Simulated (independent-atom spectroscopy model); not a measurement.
Simulated: specular X-ray reflectivity by Parratt recursion with Névot-Croce roughness and Henke factors; no beam divergence or background; θ is the grazing angle of incidence, not 2θ. Photon energy 8047.8 eV (λ = 1.5406 Å).

Question: A film of Ru lies on MgO (density 3.58 g/cm³, roughness 0.51 nm). What thickness, density and surface roughness give this curve?

```csv
θ (°),log₁₀ R
0.07,-0.01
0.09,-0.01
0.11,-0.02
0.13,-0.02
0.15,-0.02
0.17,-0.03
0.19,-0.03
0.21,-0.04
0.23,-0.04
0.25,-0.04
0.27,-0.05
0.29,-0.06
0.31,-0.06
0.33,-0.07
0.35,-0.08
0.37,-0.10
0.39,-0.11
0.41,-0.14
0.43,-0.20
0.45,-0.33
0.47,-0.54
0.49,-0.81
0.51,-0.88
0.53,-1.07
0.55,-1.32
0.57,-1.18
0.59,-1.42
0.61,-1.75
0.63,-1.49
0.65,-1.55
0.67,-2.01
0.69,-2.00
0.71,-1.74
0.73,-1.88
0.75,-2.42
0.77,-2.30
0.79,-2.00
0.81,-2.11
0.83,-2.65
0.85,-2.70
0.87,-2.29
0.89,-2.29
0.91,-2.72
0.93,-3.21
0.95,-2.64
0.97,-2.48
0.99,-2.72
1.01,-3.45
1.03,-3.15
1.05,-2.74
```

Answer: The curve was made with thickness 43.7 nm, density 11.13 g/cm³ and roughness 0.74 nm. In a fit the fringe spacing fixes the thickness, the fringe contrast, and the critical angle where the film's is the higher one, the density, and the decay at high angle the roughness.
